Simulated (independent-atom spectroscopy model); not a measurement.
Electron backscattering and penetration of La₃Tl

Material: La₃Tl, density 7.961 g/cm³ (from a cell in the Crystallography Open Database). Monte Carlo simulation with 6000 electron tracks, free-atom Dirac elastic cross sections and the Joy-Luo stopping power; no straggling, secondaries or channelling.

Beam tilt 45° from the normal.

| beam (keV) | backscatter coefficient | mean exit energy / beam energy | depth holding 99 % of tracks (nm) | median deposition depth (nm) | radius holding 90 % of exits (nm) |
| --- | --- | --- | --- | --- | --- |
| 10 | 0.53 | 0.78 | 410 | 110 | 220 |
| 20 | 0.54 | 0.80 | 1200 | 320 | 630 |
| 25 | 0.55 | 0.80 | 1700 | 460 | 910 |

Run: 1.3 s of CPU time on 1 thread of Intel(R) Xeon(R) Processor @ 2.60GHz (shared host), peak memory 0.87 GiB.
